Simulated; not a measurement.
CsI (CsCl type, Pm-3m) under volume change, the unnamed program at the LDA level (PAW), scaled uniformly.

```tsv
V (Å³/atom)	E − E(relaxed) (meV/atom)	P (GPa)	gap on the k-mesh (eV)
38.795	22.2	2.04	3.60
40.074	?	?	?
41.353	2.2	0.56	3.74
42.632	0.0	0.00	3.80
43.911	?	?	?
45.190	7.2	-0.85	3.71
46.469	15.3	-1.17	3.61
```

**Question.** Complete the blanks.

**Answer.** 
- 43.911, E − E(relaxed) (meV/atom): 1.9
- 43.911, P (GPa): -0.47
- 43.911, gap on the k-mesh (eV): 3.82
- 40.074, E − E(relaxed) (meV/atom): 9.2
- 40.074, P (GPa): 1.23
- 40.074, gap on the k-mesh (eV): 3.68

**Question.** What does a third-order Birch–Murnaghan fit give for V₀, B₀ and B′?

**Answer.** V₀ = 42.63 Å³/atom, B₀ = 17.0 GPa, B′ = 5.2.

The LDA relaxation kept the symmetry of its start. Scalar-relativistic: spin–orbit coupling is off unless named, which matters more the heavier the elements.

Potentials: the later of the program's two PAW sets.
